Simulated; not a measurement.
C in space group P4_12_12 (No. 92; C on 4a, C on 8b) under volume change, PBE (plane waves, PAW), shape and atoms relaxed at each volume.

```
V (Å³/atom)  E − E(relaxed) (meV/atom)  P (GPa)  gap on the k-mesh (eV)
-----------  -------------------------  -------  ----------------------
5.132                             65.5    44.58                    5.10
5.302                                …        …                       …
5.471                                …        …                       …
5.640                              0.0     0.00                    4.98
5.809                              6.0   -11.03                    4.86
5.978                             22.8   -20.54                    4.74
6.148                             48.9   -28.74                    4.62
```

Question: Complete the blanks.

Answer: 
- 5.471, E − E(relaxed) (meV/atom): 6.6
- 5.471, P (GPa): 12.76
- 5.471, gap on the k-mesh (eV): 5.04
- 5.302, E − E(relaxed) (meV/atom): 27.7
- 5.302, P (GPa): 27.51
- 5.302, gap on the k-mesh (eV): 5.07

Question: What does a third-order Birch–Murnaghan fit give for V₀, B₀ and B′?

Answer: V₀ = 5.64 Å³/atom, B₀ = 394 GPa, B′ = 3.9.

Question: How does the gap respond to pressure near equilibrium?

Answer: It widens under pressure, but no single coefficient holds on both sides. Expansion by 9 % lowers the gap on this mesh from 4.98 to 4.62 eV, while compression by 9 % raises it only to 5.10 eV. The slope changes close to the relaxed volume, so a straight line drawn through it would average two different responses.

The start of the workflow was typed in or built on a structure type; neither database checked (COD, Materials Project) lists it. It is not the phase usual at ambient conditions (space group No. 194, 227). The cell was relaxed with PBE under the symmetry of its start; whether a distortion lowers the energy is not shown. The volume moved by 26 % from the start of the relaxation.

Potentials: the earlier of the program's two PAW sets.
